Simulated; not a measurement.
YTe: S on the Te sites

Method: DFT PBEsol, scalar-relativistic, plane waves, PAW. Settings: 420 eV cutoff, 10×10×10 k-mesh, Gaussian smearing of 0.10 eV, no spin polarisation.

Reference structure (relaxed):

```
CELL_PARAMETERS angstrom
0.00000 3.03980 -3.03980
6.07959 0.00000 0.00000
-3.03980 -6.07959 -3.03980
ATOMIC_POSITIONS crystal
Y 0.00000 0.00000 0.00000
Y 0.33333 0.33333 0.66667
Y 0.66667 0.66667 0.33333
Te 0.00000 0.50000 0.00000
Te 0.33333 0.83333 0.66667
Te 0.66667 0.16667 0.33333
```

S takes some of the 3 Te sites (atoms counted from 1 in the order above); cell and atoms are relaxed within the symmetry of each ordered start. The mixing energy is per mixed site over the two end members in this structure and cell, which needn't be the stable phases, so a gain doesn't show that the mixture is stable. These are small ordered cells, not random alloys.

A cell with an odd number of electrons and no spin polarisation is a metal by construction and may be lower with spin.

End members: YTe at 28.09 Å³/atom and YS at 20.33 Å³/atom.

Task: Do Te and S mix with a gain or a cost in energy here?

Result: With a cost in all cells computed: 42.5 meV/site at x = 0.333 (sites 4), 146.6 meV/site at x = 0.667 (sites 4 6).

Task: How well does Vegard's rule hold for the volume?

Result: The excess over the straight line is -0.05 % at x = 0.333, +0.12 % at x = 0.667.

Cost: 4 runs of about 6.5 core-minutes in all, on AMD EPYC 9R45 (Zen 5) (shared hosts).